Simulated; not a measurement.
Cs$_{2}$NaScCl$_{6}$:
```yaml
crystal:
  lattice:
    - [0.00000, 5.08740, 5.08740]
    - [5.08740, 0.00000, 5.08740]
    - [5.08740, 5.08740, 0.00000]
  atoms:
    - { symbol: Cs, position: [0.75000, 0.75000, 0.75000] }
    - { symbol: Cs, position: [0.25000, 0.25000, 0.25000] }
    - { symbol: Na, position: [0.50000, 0.50000, 0.50000] }
    - { symbol: Sc, position: [0.00000, 0.00000, 0.00000] }
    - { symbol: Cl, position: [0.76009, 0.23991, 0.23991] }
    - { symbol: Cl, position: [0.23991, 0.76009, 0.76009] }
    - { symbol: Cl, position: [0.23991, 0.76009, 0.23991] }
    - { symbol: Cl, position: [0.76009, 0.23991, 0.76009] }
    - { symbol: Cl, position: [0.23991, 0.23991, 0.76009] }
    - { symbol: Cl, position: [0.76009, 0.76009, 0.23991] }
```

x, y and z are the axes in which the lattice vectors are written.

Task: Give the high-frequency dielectric tensor and the Born effective charge tensors of the independent atoms from DFPT, the unnamed program at the LDA level (PAW).

Result: 
ε∞:
```
3.20  0.00  0.00
0.00  3.20  0.00
0.00  0.00  3.20
```
Z* of atom 1 (Cs), rows: field, columns: displacement, in e:
```
1.35  0.00  0.00
0.00  1.35  0.00
0.00  0.00  1.35
```
Z* of atom 3 (Na), rows: field, columns: displacement, in e:
```
1.30  0.00  0.00
0.00  1.30  0.00
0.00  0.00  1.30
```
Z* of atom 4 (Sc), rows: field, columns: displacement, in e:
```
3.43  0.00  0.00
0.00  3.43  0.00
0.00  0.00  3.43
```
Z* of atom 5 (Cl), rows: field, columns: displacement, in e:
```
-1.97   0.00   0.00
 0.00  -0.88   0.00
 0.00   0.00  -0.88
```

Space group Fm-3m. The workflow started from a Materials Project entry (that database holds measured and hypothetical structures alike); the Crystallography Open Database copy checked does not list it. Its standing as an ambient phase is unchecked. Symmetry was held in the LDA relaxation; phonons on a q-mesh show no instability. The run is not spin-polarised. Scalar-relativistic: spin–orbit coupling is off unless named, which matters more the heavier the elements.

Potentials: the later of the program's two PAW sets.
